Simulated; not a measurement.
Consider the following.

VGe₃:
```yaml
crystal:
  lattice:
    - [5.06977, 0.00000, 0.00000]
    - [0.00000, 5.06977, 0.00000]
    - [0.00000, 0.00000, 5.06977]
  atoms:
    - { symbol: Ge, position: [0.25000, 0.00000, 0.50000] }
    - { symbol: Ge, position: [0.50000, 0.75000, 0.00000] }
    - { symbol: Ge, position: [0.75000, 0.00000, 0.50000] }
    - { symbol: Ge, position: [0.50000, 0.25000, 0.00000] }
    - { symbol: Ge, position: [0.00000, 0.50000, 0.75000] }
    - { symbol: Ge, position: [0.00000, 0.50000, 0.25000] }
    - { symbol: V, position: [0.00000, 0.00000, 0.00000] }
    - { symbol: V, position: [0.50000, 0.50000, 0.50000] }
```
The run is spin-polarised.

This is the r²SCAN-relaxed structure.

Q: All from the unnamed program at the r²SCAN level (PAW), unless another level is named. Predict the magnetic order.

A: ferromagnetic.

Q: What about the Bader charges?

A: Ge -0.32, V +0.95 e.

Space group Pm-3n (A15 (Cr3Si type)). The well-known A15 compound of these elements is V₃Ge; this cell has V and Ge on each other's sites. The workflow started from an entry of the Crystallography Open Database (COD). Whether it is the stable phase at ambient conditions was not checked. The r²SCAN relaxation kept the symmetry of its start; whether a distortion lowers the energy is not shown. Spin order of the final state: ferromagnetic, chosen from 5 collinear starts compared on coarse meshes (ties went to the first, and starts can fall back to one state), not a proven ground state. The volume moved by 20 % from the start of the relaxation. Its formation energy is positive at this level, so the cell may be metastable or incomplete. Other orbital occupations within this spin state were not tried.

Potentials: the later of the program's two PAW sets.
